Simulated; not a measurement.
A run. Input:

Input:
```yaml
crystal:
  lattice:
    - [2.6653294699, 0.0, 0.0]
    - [0.0, 2.6653294699, 0.0]
    - [0.0, 0.0, 5.4063888662]
  atoms:
    - { symbol: Ga, position: [0.0, 0.0, 0.5] }
    - { symbol: As, position: [0.0, 0.0, 0.0] }
kpoints:
  mp_grid: { grid: [15, 15, 8] }
  band_path:
    path:
      - [[0.0, 0.0, 0.0], [0.0, 0.5, 0.0], [0.5, 0.5, 0.0], [0.0, 0.0, 0.0], [0.0, 0.0, 0.5], [0.0, 0.5, 0.5], [0.5, 0.5, 0.5], [0.0, 0.0, 0.5]]  # Γ-X-M-Γ-Z-R-A-Z
      - [[0.0, 0.5, 0.0], [0.0, 0.5, 0.5]]  # X-R
      - [[0.5, 0.5, 0.0], [0.5, 0.5, 0.5]]  # M-A
    npoints: 12
basis: { xc_grid: 2 }
hamiltonian:
  xc: pbesol
  pseudopotentials: { kind: paw }
scf:
  n_extra_bands: 8
  convergence: { dr2_threshold: 0.0000000001 }
  occupations: { method: gaussian, width: 0.05 }
checkpoint: { write: metal.run }
output:
  forces: true
  stress: true
  eigenvalues: true
  cutoff_correction: 700 eV
  dos:
    e_range: [-15.0, 12.0]
    de: 0.05
    nscf_kmesh: { grid: [23, 23, 12] }
    projected: { site_lists: { cell: [As, Ga] } }
```

Output (shortened):

```
Pseudopotential: Ga, paw, valence charge 13
Pseudopotential: As, paw, valence charge 15
Functional definition: PBEsol
Crystal: 2 atoms, lattice volume = 38.407 Å³
Basis set: ecut = 420 eV, 743 PW (Γ), exchange–correlation on 36×36×80 points (8 copies of the dense FFT grid, shifted against one another)
Bands: 22, of which v1, the nominal top of the filled ones, is band 14 counted from 1 (13 counted from 0)
Symmetry: 16 space group operations
Space group: P4/mmm (ITA 123), of the structure as read, at distance tolerance 3.4e-5 Å
k-points: 180 of 1800
SCF iter   1: F=—  HF=-8556.116470 eV  |F-HF|=—  |Δ(HF+E_count)|=         —  Δρ=3.26e-3  dr2=6.73e-3  ethr=1.77e-3  ⟨swp⟩=5.4  Hψ=18857  notcnv=0  defer=33
preconditioner: auto → none
SCF iter   2: F=—  HF=-8556.115181 eV  |F-HF|=—  |Δ(HF+E_count)|=   1.29e-3  Δρ=1.98e-3  dr2=4.37e-3  ethr=2.40e-5  ⟨swp⟩=1.9  Hψ=6236  notcnv=0  defer=146
SCF iter   3: F=—  HF=-8556.114351 eV  |F-HF|=—  |Δ(HF+E_count)|=   8.30e-4  Δρ=5.03e-4  dr2=6.23e-5  ethr=1.56e-5  ⟨swp⟩=1.8  Hψ=3765  notcnv=0  defer=146
SCF iter   4: F=—  HF=-8556.114347 eV  |F-HF|=—  |Δ(HF+E_count)|=   3.90e-6  Δρ=2.39e-4  dr2=1.40e-5  ethr=2.22e-7  ⟨swp⟩=2.0  Hψ=5064  notcnv=0  defer=146
SCF iter   5: F=—  HF=-8556.114345 eV  |F-HF|=—  |Δ(HF+E_count)|=   2.38e-6  Δρ=4.90e-5  dr2=5.15e-7  ethr=4.99e-8  ⟨swp⟩=2.0  Hψ=5008  notcnv=0  defer=146
SCF iter   6: F=—  HF=-8556.114346 eV  |F-HF|=—  |Δ(HF+E_count)|=   1.08e-6  Δρ=8.98e-6  dr2=1.84e-8  ethr=1.84e-9  ⟨swp⟩=2.0  Hψ=5993  notcnv=0  defer=146
SCF iter   7: F=—  HF=-8556.114346 eV  |F-HF|=—  |Δ(HF+E_count)|=   5.98e-9  Δρ=1.65e-6  dr2=3.54e-10  ethr=6.59e-11  ⟨swp⟩=2.0  Hψ=6003  notcnv=0  defer=146
SCF iter   8: F=-8556.114346 eV  HF=-8556.114346 eV  |F-HF|=2.18e-11  |Δ(HF+E_count)|=  5.77e-10  Δρ=3.67e-7  dr2=2.84e-11  ethr=1.00e-12  ⟨swp⟩=7.6  Hψ=17468  notcnv=0
SCF 1 converged in 8 iterations: F = -8556.114346 eV  dr2 = 2.84e-11
NSCF: frozen V_eff on 111 k-points
NSCF: frozen V_eff on 546 k-points
SCF converged after 8 iterations
Free energy (F): -8556.114346 eV
Harris-Foulkes:  -8556.114346 eV  (|F-HF|=2.18e-11)
Internal energy: -8556.113305 eV  (E = F + TS)
E sigma→0 (E₀):  -8556.113826 eV
Entropy (-TS):   -0.001040 eV (-0.520 meV/atom)
Estimated correction to a cutoff of 700 eV: -0.002307 eV
Fermi energy:    10.584556 eV
--- Per-component energies (eV) ---
  E_band       = -255.665611
  E_kinetic    = 218.396503
  E_local      = -3384.197235  (includes V_loc(G=0)·N_el)
  E_nonlocal   = -244.760228
  E_hartree    = 1733.737140
  E_xc         = -147.973273
  E_vxc        = -138.154261  (∫ρ·V_xc dr)
  E_paw        = -3739.077827  (= ΣΔE_a)
  E_vpaw       = -174.424946  (= ΣTr[D̂ρ^β])
  E_aug_tail   = -0.000098  (compensation charges beyond the density's cutoff)
  E_ewald      = -2994.067695
  E_core_change = 1.829407  (= ΣΔE_core)
  E_smearing   = -0.001040  (= −TS)
  E_closure    = 0.000000  (closes the sum)
  Σ components = -8556.114346   (vs F -8556.114346, Δ=0.00e0)
  [band-id]    e_kinetic+e_local+e_nonlocal+2·e_hartree+e_vxc+e_vpaw+e_augmentation_tail = -255.665984   (vs E_band -255.665611, Δ=-3.73e-4)
--- Forces (eV/Å), atoms counted from 1 ---
  atom   1  Ga     0.00000000     0.00000000     0.00000000
  atom   2  As     0.00000000     0.00000000     0.00000000
  max |Σ_I F_I| component: 0.0 eV/Å
--- Stress (GPa, compression-positive) ---
       -0.000638       0.000000       0.000000
        0.000000      -0.000638       0.000000
        0.000000       0.000000       0.003807
  P = ⅓ Tr σ = 0.0008 GPa (0.008 kbar)
--- Band table (eV; the first three rows and the last of 180) ---
  k-point 0: bands = ["-25.4989", "-25.3784", "-25.3714", "-25.3358", "-25.3358", "-4.5465", "-4.4849", "-4.0563", "-4.0563", "-3.9676", "-3.5523", "2.3744", "4.6383", "15.8330", "15.8330", "17.0013", "20.1485", "20.6382", "21.9472", "21.9472", "22.6862", "25.0770"]
  k-point 1: bands = ["-25.4989", "-25.3784", "-25.3714", "-25.3358", "-25.3358", "-4.5465", "-4.4691", "-4.0563", "-4.0563", "-3.9676", "-3.5400", "1.9610", "5.2579", "15.8546", "15.8546", "15.9001", "20.1744", "21.3721", "21.7918", "21.7918", "23.2000", "24.7939"]
  k-point 2: bands = ["-25.4989", "-25.3784", "-25.3713", "-25.3358", "-25.3358", "-4.5465", "-4.4309", "-4.0565", "-4.0565", "-3.9676", "-3.5066", "1.3020", "6.5433", "13.9635", "15.9085", "15.9085", "20.2408", "21.4576", "21.4576", "21.8916", "24.2869", "24.9779"]
  k-point 179: bands = ["-25.4469", "-25.3666", "-25.3666", "-25.3359", "-25.3112", "-4.3946", "-4.2437", "-4.2428", "-4.0843", "-3.8274", "3.4227", "7.2754", "7.3778", "8.7613", "11.0302", "11.1880", "14.2474", "16.1159", "16.6431", "17.9966", "21.2474", "21.2856"]
```

Cost: about 17 core-seconds (a rough figure) on shared cores.

The workflow started from a Materials Project entry (that database holds measured and hypothetical structures alike); the Crystallography Open Database copy checked does not list it. It is not the phase usual at ambient conditions (space group No. 216). The cell was relaxed with PBEsol under the symmetry of its start; whether a distortion lowers the energy is not shown. Spin–orbit coupling is left out wherever it is not named.

Potentials: the later of the program's two PAW sets.

The program is a plane-wave DFT code.
